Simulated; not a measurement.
ZrCl$_{2}$:
```
CELL_PARAMETERS angstrom
      1.70677     0.98540     7.50754
     -1.70677     0.98540     7.50754
      0.00000    -1.97081     7.50754
ATOMIC_POSITIONS crystal
  Zr 0.99992 0.99992 0.99992
  Cl 0.59059 0.59059 0.59059
  Cl 0.74259 0.74259 0.74259
```

This is the PBE-relaxed structure. x, y and z are the axes in which the lattice vectors are written.

Problem. All from PBE in a plane-wave PAW code, unless another level is named. Estimate the band gap.

Solution. 0.90 eV (indirect).

Problem. What about the formation energy from the elements (no fitted shifts)?

Solution. -162 kJ/mol of atoms.

Problem. What about the smallest direct gap on the standard path?

Solution. 1.54 eV.

Problem. Give the valence-band maximum.

Solution. off the standard path, at k = (-0.135, 0.198, -0.469).

Space group R3m. The first step of the workflow began from a Materials Project structure, measured or hypothetical; the Crystallography Open Database files this formula in space group No. 160, but the cells were not matched. Its standing as an ambient phase is unchecked. The cell was relaxed with PBE under the symmetry of its start; whether a distortion lowers the energy is not shown. The run is not spin-polarised. The volume lies over 15 % above that of the usual cell of this phase: another minimum, or an error of the functional. A crystal of weakly bound layers computed without a dispersion correction: the cell and the soft elastic constants depend strongly on that. The references are the lowest solids computed at this level, not always the standard phases (solids in place of the gases). Scalar-relativistic: spin–orbit coupling is off unless named, which matters more the heavier the elements.

Potentials: the later of the program's two PAW sets.
